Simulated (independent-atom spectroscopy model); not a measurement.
Simulated for a thin specimen: atoms × partial cross section (first Born approximation, Dirac-Hartree-Slater continuum), single scattering, no white lines or giant resonances. Listed are K, p, d and f edges from 35 to 3200 eV; where a pair is split by more than 0.35 of the window only the lower edge is given, and overlap of windows is ignored. Conditions: 200 keV beam, collection semi-angle 50 mrad, window 100 eV.

Q: Every element of the compound shows at least one peak. Which elements are present, and in what ratio?

| edge (eV) | relative intensity |
| --- | --- |
| 100 | 100.0 |
| 532 | 15.4 |
| 1116 | 7.0 |

In this model the signal per atom, relative to the largest, is 1.00 for the peak at 100, 0.103 for the peak at 532.

A: Ga₂O₃. Assignments: 100 Ga M2,3, 532 O K, 1116 Ga L2,3. Intensity over signal per atom gives Ga 100.0/1.00 ≈ 100, O 15.4/0.103 ≈ 150, in the ratio 2 : 3.
